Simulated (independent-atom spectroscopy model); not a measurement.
Calculated for a thin film: kinematic factor at the mean atomic weight, Rutherford cross section in the laboratory frame with L'Ecuyer screening, area = atoms × cross section. Energy loss, isotope splitting and nuclear resonances are left out, resolution is ideal, and atoms about as light as the ion give no peak. Conditions: 2 MeV ⁷Li ions, scattering angle 160°.

Problem. Which composition gives this spectrum?

```tsv
energy (keV)	relative intensity
321	15.1
1007	100.0
1215	53.5
```

In this model the signal per atom, relative to the largest, is 0.0708 for the peak at 321, 0.623 for the peak at 1007, 1.00 for the peak at 1215.

A. Ca₂MnO₄
B. Ca₂Mn₂O₅
C. Ca₃MnO₄
D. CaMn₃O₄

Solution. C. Assignments: 321 O, 1007 Ca, 1215 Mn. Intensity over signal per atom gives O 15.1/0.0708 ≈ 210, Ca 100.0/0.623 ≈ 160, Mn 53.5/1.00 ≈ 53, in the ratio 4 : 3 : 1.
